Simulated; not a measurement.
Input and command of a calculation (plane waves; scalar-relativistic PAW potentials unless the input names others):

```yaml
crystal:
  lattice:
    - [0.0, 4.2124950727, 4.2124950727]
    - [4.2124950727, 0.0, 4.2124950727]
    - [4.2124950727, 4.2124950727, 0.0]
  atoms:
    - { symbol: Rb, position: [0.25, 0.25, 0.25] }
    - { symbol: Rb, position: [0.75, 0.75, 0.75] }
    - { symbol: Li, position: [0.5, 0.5, 0.5] }
    - { symbol: Ti, position: [0.0, 0.0, 0.0], spin: 0.85 }
    - { symbol: F, position: [0.2393811823, 0.2393811823, 0.7606188177] }
    - { symbol: F, position: [0.2393811823, 0.7606188177, 0.7606188177] }
    - { symbol: F, position: [0.7606188177, 0.7606188177, 0.2393811823] }
    - { symbol: F, position: [0.2393811823, 0.7606188177, 0.2393811823] }
    - { symbol: F, position: [0.7606188177, 0.2393811823, 0.7606188177] }
    - { symbol: F, position: [0.7606188177, 0.2393811823, 0.2393811823] }
basis:
  ecutwfc: 420
kpoints:
  mp_grid: { grid: [8, 8, 8] }
hamiltonian:
  xc: pbe
  hubbard: { sites: [{ species: Ti, l: d, u_eff: 4.0 }] }
scf:
  occupations: { method: gaussian, width: 0.1 }
  max_iter: "yes please"
output:
  forces: true
  eigenvalues: true
  stress: true
magnetization:
  spin_polarized: true
```

```bash
dft run input.yaml --threads 2 --pin off --max-ram 5120MiB --backend cpu --events-out ev --progress --plain --runs-dir out
```

Will this input run?

The program refuses it, because of a value of the wrong type (scf.max_iter: not typed → "yes please"). Without that key it is accepted.

Abridged log:
```
Error: YAML parse error: error: line 26 column 13: invalid u64
  --> <input>:26:13
   |
24 | scf:
25 |   occupations: { method: gaussian, width: 0.1 }
26 |   max_iter: "yes please"
   |             ^ invalid u64
27 | output:
28 |   forces: true
   |
```